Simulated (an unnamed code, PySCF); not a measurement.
HgI+ (SMILES [I][Hg+]): values from several kinds of calculation

```
quantity                                                                  value                                         level  conditions
-------------------------------------------------------------------  ----------  --------------------------------------------  ----------
highest occupied level                                                -14.60 eV                   CAM-B3LYP/def2-TZVPD, PySCF         [1]
highest occupied level                                                -14.44 eV                      M06-2X/def2-TZVPD, PySCF         [1]
highest occupied level                                                -14.47 eV                      M06-2X/def2-TZVPD, PySCF         [2]
highest occupied level                                                -12.29 eV                         PBE/def2-TZVPD, PySCF         [1]
highest occupied level                                                -12.53 eV                      r2SCAN/def2-TZVPD, PySCF         [2]
mean static polarisability                                           57.5 bohr³                   CAM-B3LYP/def2-TZVPD, PySCF         [1]
mean static polarisability                                           57.2 bohr³                      M06-2X/def2-TZVPD, PySCF         [1]
mean static polarisability                                           56.2 bohr³                      M06-2X/def2-TZVPD, PySCF         [2]
mean static polarisability                                           57.0 bohr³                         PBE/def2-TZVPD, PySCF         [1]
mean static polarisability                                           55.8 bohr³                      r2SCAN/def2-TZVPD, PySCF         [2]
orbital gap                                                             4.81 eV                   CAM-B3LYP/def2-TZVPD, PySCF         [1]
orbital gap                                                             4.71 eV                      M06-2X/def2-TZVPD, PySCF         [2]
orbital gap                                                             4.63 eV                      M06-2X/def2-TZVPD, PySCF         [1]
orbital gap                                                             0.74 eV                         PBE/def2-TZVPD, PySCF         [1]
orbital gap                                                             1.14 eV                      r2SCAN/def2-TZVPD, PySCF         [2]
vertical electron affinity (to the doublet; negative means unbound)     8.67 eV  CCSD(T)/CBS(def2-TZVPPD,def2-QZVPPD), unnamed        [3]
vertical ionisation energy (to the doublet)                            15.64 eV  CCSD(T)/CBS(def2-TZVPPD,def2-QZVPPD), unnamed        [3]
```

[1] gas phase, geometry B3LYP-D3(BJ)/def2-TZVP. [2] gas phase, geometry r2SCAN-D4/def2-TZVP. [3] geometry B3LYP-D3(BJ)/def2-TZVP (unnamed code). Frozen core, no spin-orbit coupling.

Levels differ between rows, so values are not all on one footing.
